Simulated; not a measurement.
This cell of KNbO3 (cubic perovskite) is off equilibrium:

```yaml
crystal:
  lattice:
    - [3.94229, 0.00000, 0.00000]
    - [0.00000, 3.94229, 0.00000]
    - [0.00000, 0.00000, 3.94229]
  atoms:
    - { symbol: K, position: [0.00000, 0.00000, 0.00000] }
    - { symbol: Nb, position: [0.50000, 0.50000, 0.50000] }
    - { symbol: O, position: [0.00000, 0.50000, 0.50000] }
    - { symbol: O, position: [0.50000, 0.50000, 0.00000] }
    - { symbol: O, position: [0.50000, 0.00000, 0.50000] }
```

All values below come from r2SCAN (plane waves to 500 eV, PAW, scalar-relativistic). k mesh 8×8×8 (Γ-centred), Fermi-Dirac smearing 0.05 eV. Energies are smeared free energies. Compression counts positive. KNbO3 is run without spin polarisation. KNbO3 was relaxed with its symmetry unable to fall. The PAW data are the program's earlier set. This is a high-temperature form of KNbO3.

**Question.** Give the stress tensor in GPa and the pressure.

**Answer.** 
```
    8.7      0.0      0.0
    0.0      8.7      0.0
    0.0      0.0      8.7
```
The pressure, a third of the trace, is 8.7 GPa.

**Question.** It is the relaxed cell scaled evenly to V/V₀ = 0.960, atoms relaxed where free. What is its energy relative to the relaxed cell?

**Answer.** 13.4 meV/atom.

(A scan under strain: stresses follow from slopes of the energy per volume, elastic moduli from its curvatures.)
